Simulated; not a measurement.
**Polymorphs of SmIn3**

Computed with an electronic-structure code, DFT PBE, scalar-relativistic, plane waves, PAW, and for the lanthanide a 4f-in-core norm-conserving potential. Settings: cutoff 690 eV, Γ-centred meshes spaced at most about 0.3 Å⁻¹, and about 0.25 Å⁻¹ or finer for metals (2π included), Gaussian smearing. No spin polarisation.

The zero of energy is the elements' standard structures at the same level; no fitted shifts are applied.

These are static total energies at zero pressure. Only the structures computed here compete, so a lower one can exist.

Invented guesses and database cells were relaxed alike, and ends that match in structure were merged. ΔE counts from the first row. Coordination counts all near atoms (those within 1.25 times the shortest distance at each site; a plus sign parts nearer from farther groups). The ends were matched against large subsets of the Crystallography Open Database and the Materials Project, so a missing match doesn't prove that a structure is unreported.

```
#                reached from               type and space group  atoms  Å³/atom    coordination  ΔE (meV/atom)  gap on mesh (eV)  in databases
1  a cell as deposited in COD      Cu3Au (L1_2), Pm-3m (No. 221)      4     25.7    Sm 12, In 12              0              0.00           COD
2       MgTl3 type (P6_3/mmc)  Ni3Sn (D0_19), P6_3/mmc (No. 194)      8     25.8    Sm 12, In 12             51              0.00      no match
3          Mo3Os type (Pm-3n)               A15, Pm-3n (No. 223)      8     27.4  Sm 12, In 2+12            263              0.00      no match
```

The lowest: Space group Pm-3m (No. 221), cubic, a = 4.686 Å. Sm has 12 In at 3.31 Å; In has 4 Sm at 3.31 Å and 8 In at 3.31 Å. Its energy over the elements is −0.47 eV/atom. It is a structure that the Crystallography Open Database (COD) lists.

```cif
data_structure
_symmetry_space_group_name_H-M 'Pm-3m'
_symmetry_Int_Tables_number 221
_cell_length_a 4.6865
_cell_length_b 4.6865
_cell_length_c 4.6865
_cell_angle_alpha 90.000
_cell_angle_beta 90.000
_cell_angle_gamma 90.000
_cell_volume 102.93
loop_
_atom_site_label
_atom_site_type_symbol
_atom_site_symmetry_multiplicity
_atom_site_Wyckoff_symbol
_atom_site_fract_x
_atom_site_fract_y
_atom_site_fract_z
_atom_site_occupancy
Sm1 Sm 1 a 0.00000 0.00000 0.00000 1
In1 In 3 c 0.00000 0.50000 0.50000 1
```

The second: Space group P6_3/mmc (No. 194), hexagonal, a = 6.752 Å, c = 5.228 Å. Sm has 12 In at 3.31–3.38 Å; In is surrounded by 6 In at 3.21–3.22 Å, 4 Sm at 3.31–3.38 Å and 2 In at 3.53 Å. Counting all near atoms, the first and the second both have Sm 12, In 12. Cells relaxed within their symmetry can be saddle points. Some types were kept out of the candidates beforehand, so the set may lack a known form.

The lanthanide is trivalent by construction, without f bands, f moments or other valences. The reference runs of the other elements, and any phases without the lanthanide, used 420 eV, which shifts energies against them by under 10 meV/atom. The lanthanide's reference is the lowest of its hcp, dhcp and fcc cells.
